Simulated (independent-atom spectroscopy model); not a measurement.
**Neutron scattering length density of LiC₁₂**

Material: LiC₁₂, density 2.251 g/cm³ (from a DFT-relaxed cell). Computed from tabulated neutron scattering lengths and cross sections; absorption goes as the wavelength, and magnetic scattering is left out.

Input settings:

```yaml
task: "neutron"
elements: ["Li", "C"]
counts: [1, 12]
density: 2.251   # g/cm^3
wavelength: 2.36   # A
hydrogen: "none present"
```

Wavelength 2.36 Å.

```
Scattering length density                                : 6.99 × 10⁻⁶ Å⁻²
Critical q                                               : 0.0187 Å⁻¹
Absorption coefficient                                   : 0.831 cm⁻¹
Incoherent coefficient                                   : 0.00836 cm⁻¹
N × coherent cross section (no crystal structure)        : 0.602 cm⁻¹
1/e length, absorption and incoherent                    : 11.9 mm
X-ray scattering length density at Cu Kα (rₑNΣf₁, Henke) : 19.0 × 10⁻⁶ Å⁻²
```
